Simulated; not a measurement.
CuCl (zinc blende, space group No. 216) at seven volumes, PBE in a plane-wave PAW code, scaled uniformly. One row is withheld.

```
V (Å³/atom)  P (GPa)  gap on the k-mesh (eV)
-----------  -------  ----------------------
18.156          5.83                    0.71
18.755             ?                       ?
19.353          1.59                    0.58
19.952         -0.01                    0.53
20.551         -1.34                    0.48
21.149         -2.45                    0.43
21.748         -3.37                    0.39
```

**Question.** Fit the shown pressures and predict the withheld one.

**Answer.** P = (3/2)B₀(x^(7/2) − x^(5/2))[1 + (3/4)(B′ − 4)(x − 1)] with x = (V₀/V)^(2/3). Least squares on the six rows gives V₀ = 19.948 Å³/atom, B₀ = 48.6 GPa, B′ = 5.12. At V = 18.755, x = 1.0420 and P = 3.51 GPa. The run itself gave 3.52 GPa.

**Question.** Do the same for the gap.

**Answer.** A parabola in y = ln(V/V₀) gives E_g = 0.53 + (-1.8)y + (2)y² eV; at y = -0.0617 that is 0.65 eV. The run gave 0.65 eV.

Space group F-43m (zinc blende). The cell was relaxed with PBE under the symmetry of its start. The run is not spin-polarised.

Potentials: the later of the program's two PAW sets.
